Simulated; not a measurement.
Ce (hcp (Mg type), space group No. 194) at seven volumes, DFT-LDA with PAW potentials, shape and atoms relaxed at each. One row is withheld.

```csv
V (Å³/atom),P (GPa)
20.480,?
21.155,4.47
21.830,2.02
22.505,0.09
23.181,-1.39
23.856,-2.45
24.531,-3.35
```

Fit the shown pressures and predict the withheld one.

P = (3/2)B₀(x^(7/2) − x^(5/2))[1 + (3/4)(B′ − 4)(x − 1)] with x = (V₀/V)^(2/3). Least squares on the six rows gives V₀ = 22.547 Å³/atom, B₀ = 55.1 GPa, B′ = 7.71. At V = 20.480, x = 1.0662 and P = 7.61 GPa. The run itself gave 7.38 GPa.

Space group P6_3/mmc (hcp (Mg type)). The workflow started from an entry of the Crystallography Open Database (COD), which files this formula under 3 space groups. It is not the phase usual at ambient conditions (space group No. 225). The cell keeps a stress of up to 0.2 GPa. The LDA relaxation kept the symmetry of its start; its stability against distortions is not shown here. The workflow began spin-polarised and lost its moments. The volume moved by -35 % from the start of the relaxation. Non-magnetic LDA without a U makes the 4f electron itinerant and bonding, as in the collapsed α phase of cerium, so the volume falls far below that of the filed cell, and the fit describes this collapsed state. The 4f shell is in the valence. No Hubbard U is applied. Scalar-relativistic: spin–orbit coupling is off unless named, which matters more the heavier the elements.

Potentials: the later of the program's two PAW sets.
